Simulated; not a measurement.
An acoustic mirror alternates quarter-wave layers of high and low impedance; the larger the ratio, the fewer layers.

The reference row is α-quartz SiO2. Each row is paired with the reference. Frequency 3.5 GHz, 3 pairs, polycrystalline averages.

Methods, by column: density: LDA, relaxed cell; longitudinal speed: LDA, elastic tensor, Hill average.

Whether these are the forms stable at ambient conditions was not checked: Ti5Si3 (P6₃/mcm, hP16). No claim is made that these are known or stable phases: TaSi2 (P6₄22, hP9). Magnetic at some levels of our runs and not at others: FeSi. Run without spin polarisation: CoSi, Ni3Si, FeSi, NiSi2, NiGe. Spin–orbit coupling is left out unless named.

```tsv
crystal	density (g/cm³)	v_l (km/s)
Ti5Si3 (P6₃/mcm, hP16)	4.58	7.95
TaSi2 (P6₄22, hP9)	9.35	6.62
α-quartz SiO2, reference	2.72	5.62
PtGe (Pnma)	14.03	4.33
CoSi (P2₁3)	7.02	7.84
RuSi (P2₁3)	8.46	6.77
Ni3Si (Cu3Au type)	8.42	7.14
FeSi (P2₁3)	6.68	8.31
NiSi2 (Fm-3m)	4.99	6.96
NiGe (Pnma)	8.56	5.54
```

The figures follow from the printed values by these rules: Z = ρ v_l; layer = v_l/4f; ratio = larger Z over smaller Z; isolation ≈ 20 × 3 × log₁₀(ratio), up to a constant set by the substrate.

Question: From the table, find impedance, quarter wave, impedance ratio and isolation for PtGe.

Answer: 
Z = 14.03 × 4.33 = 60.75 MRayl; quarter wave: 4.33 km/s/(4 × 3.5 GHz) = 309 nm; impedance ratio: larger of 60.75/15.29 and its inverse = 3.973; isolation: 20 × 3 × log₁₀(3.973) = 36 dB.

Question: Put the candidates in order of impedance ratio, highest first.

Answer: The same steps for every row:

| crystal | impedance (MRayl) | quarter wave (nm) | impedance ratio | isolation (dB) |
|---|---|---|---|---|
| Ti5Si3 (P6₃/mcm, hP16) | 36.41 | 568 | 2.381 | 23 |
| TaSi2 (P6₄22, hP9) | 61.90 | 473 | 4.048 | 36 |
| α-quartz SiO2, reference | 15.29 | 401 | 1.000 | 0 |
| PtGe (Pnma) | 60.75 | 309 | 3.973 | 36 |
| CoSi (P2₁3) | 55.04 | 560 | 3.600 | 33 |
| RuSi (P2₁3) | 57.27 | 484 | 3.746 | 34 |
| Ni3Si (Cu3Au type) | 60.12 | 510 | 3.932 | 36 |
| FeSi (P2₁3) | 55.51 | 594 | 3.630 | 34 |
| NiSi2 (Fm-3m) | 34.73 | 497 | 2.271 | 21 |
| NiGe (Pnma) | 47.42 | 396 | 3.101 | 29 |

By impedance ratio (highest first): TaSi2 (P6₄22, hP9) (4.048 ± 0.26) ≈ PtGe (3.973 ± 0.25) ≈ Ni3Si (3.932 ± 0.25) ≈ RuSi (3.746 ± 0.24) ≈ FeSi (3.630 ± 0.23) ≈ CoSi (3.600 ± 0.23), NiGe (3.101 ± 0.20), Ti5Si3 (P6₃/mcm, hP16) (2.381 ± 0.15) ≈ NiSi2 (2.271 ± 0.15). The ± follows from allowances picked for this note (density 4 %, longitudinal speed 5 %), carried to first order and added in quadrature, each row's own inputs moving alone; ≈ joins neighbours closer than their two ± added in quadrature.

Sputtered films are textured or amorphous and softer than these crystals; shear waves need a mirror of their own. Where several phases of a formula are at hand, those over 0.1 eV/atom above the lowest were not drawn (by r²SCAN where it compared them, else by the largest value; a layered or molecular lowest phase counts only with a dispersion term); other phases could lie lower still. Rows are a sample by related chemistry or structure, familiar materials first, kept where one row at least reaches a ratio of 2.5. Limits of the draw: impedance over 8 MRayl; for moduli and speeds, an anisotropy index under 2.5, no layered crystals; no unfamiliar magnets, and cubic perovskites only if shown or known to be stable. As a rule kept out of such tables: 4f compounds, open-shell compounds run without a Hubbard term, cells found unstable in the tests at hand, cells close to a higher symmetry, and runs set to a pressure or over 12 % in volume from the crystal's fullest run.
